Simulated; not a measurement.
A plane-wave DFT run (scalar-relativistic PAW potentials unless the input names others): input and command.

```yaml
crystal:
  lattice:
    - [4.5421488728, 0.0, 0.0]
    - [0.0, 4.5421488728, 0.0]
    - [0.0, 0.0, 4.5421488728]
  atoms:
    - { symbol: Zn, position: [0.5, 0.5, 0.5] }
    - { symbol: Hg, position: [0.5, 0.0, 0.0] }
    - { symbol: Hg, position: [0.0, 0.5, 0.0] }
    - { symbol: Hg, position: [0.0, 0.0, 0.5] }
basis:
  ecutwfc: 420
kpoints:
  mp_grid: { grid: [10, 10, 10] }
hamiltonian:
  xc: pbesol
scf:
  occupations: { method: gaussian, width: 0.1 }
  max_iter: [1, 2]
output:
  forces: true
  eigenvalues: true
  stress: true
```

```bash
dft run input.yaml --threads 1 --pin off --max-ram 1331MiB --backend cpu --events-out ev --progress --plain --runs-dir out
```

Problem. What is wrong with this input?

Solution. The program refuses it, because of a value of the wrong type (scf.max_iter: not typed → [1, 2]). Without that key it is accepted.

Abridged log:
```
Error: YAML parse error: error: line 19 column 13: expected string scalar
  --> <input>:19:13
   |
17 | scf:
18 |   occupations: { method: gaussian, width: 0.1 }
19 |   max_iter: [1, 2]
   |             ^ expected string scalar
20 | output:
21 |   forces: true
   |
```